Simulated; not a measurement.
Data:

LaScO2F:
```xyz
5
Lattice="4.1060 0.0000 0.0000 0.0000 4.1060 0.0000 0.0000 0.0000 3.9934" Properties=species:S:1:pos:R:3 pbc="T T T"
La     2.0530     2.0530     1.9967
Sc     0.0000     0.0000     0.0000
O      2.0530     0.0000     0.0000
O      0.0000     2.0530     0.0000
F      0.0000     0.0000     1.9967
```

This is the PBEsol-relaxed structure.

### Question
All from the unnamed program at the PBEsol level (PAW), unless another level is named. Give the bulk modulus (Birch–Murnaghan fit).

### Answer
142 GPa.

### Question
Predict the highest zone-centre frequency.

### Answer
637 cm⁻¹.

Space group P4/mmm. The start of the workflow was typed in or built on a structure type; neither database checked (COD, Materials Project) lists it. Whether it is the stable phase at ambient conditions was not checked. Symmetry was held in the PBEsol relaxation. At this level the phase is dynamically unstable (imaginary phonons). No spin polarisation was allowed. The volume moved by -21 % from the start of the relaxation. With an odd number of electrons in the cell and no spin polarisation, the count alone makes it a metal. As this level gives no gap, phonon frequencies hold no LO–TO term and depend on the k-mesh and smearing (Fermi–Dirac, 0.1 eV here). Scalar-relativistic: spin–orbit coupling is off unless named, which matters more the heavier the elements.

Potentials: the earlier of the program's two PAW sets. The files were generated under PBE; for other functionals the program regenerates the frozen cores, and for LDA and PBEsol the local potential too.
